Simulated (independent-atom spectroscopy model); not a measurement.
Simulated ion backscattering from a thin film (Rutherford cross sections with L'Ecuyer screening, mean atomic weights, no energy loss or resonances); ideal resolution, and atoms about as light as the ion give no peak. Conditions: 1 MeV ⁴He ions, scattering angle 170°.

Question: Which composition gives this spectrum?

```
energy (keV)  relative intensity
         566                 4.2
         608                38.6
         779                18.4
         836               100.0
```

In this model the signal per atom, relative to the largest, is 0.125 for the peak at 566, 0.165 for the peak at 608, 0.553 for the peak at 779, 1.00 for the peak at 836.

A. Y₂SiCuS₅
B. Y₂SiCu₃S₇
C. Y₃SiCuS₇
D. Y₂Si₃CuS₇

Answer: C. Assignments: 566 Si, 608 S, 779 Cu, 836 Y. Intensity over signal per atom gives Si 4.2/0.125 ≈ 33, S 38.6/0.165 ≈ 230, Cu 18.4/0.553 ≈ 33, Y 100.0/1.00 ≈ 100, in the ratio 1 : 7 : 1 : 3.
